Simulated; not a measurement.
MgSe:
```xyz
2
Lattice="0.0000 2.7542 2.7542 2.7542 0.0000 2.7542 2.7542 2.7542 0.0000" Properties=species:S:1:pos:R:3 pbc="T T T"
Mg     0.0000     0.0000     0.0000
Se     2.7542     2.7542     2.7542
```

Tensor components refer to the Cartesian frame of this cell.

Give the high-frequency dielectric tensor and the Born effective charge tensors of the independent atoms from DFPT, PBE (plane waves, PAW).


ε∞:
```
6.62  0.00  0.00
0.00  6.62  0.00
0.00  0.00  6.62
```
Z* of atom 1 (Mg), rows: field, columns: displacement, in e:
```
2.48  0.00  0.00
0.00  2.48  0.00
0.00  0.00  2.48
```
Z* of atom 2 (Se), rows: field, columns: displacement, in e:
```
-2.48   0.00   0.00
 0.00  -2.48   0.00
 0.00   0.00  -2.48
```

Static charges for comparison (Bader): Mg1 +1.64, Se2 -1.64 e. Born charges measure polarisation by displacement and can exceed these by far.

Space group Fm-3m (rock salt). The cell was relaxed with PBE under the symmetry of its start. Spin–orbit coupling is left out wherever it is not named.

Potentials: the later of the program's two PAW sets.
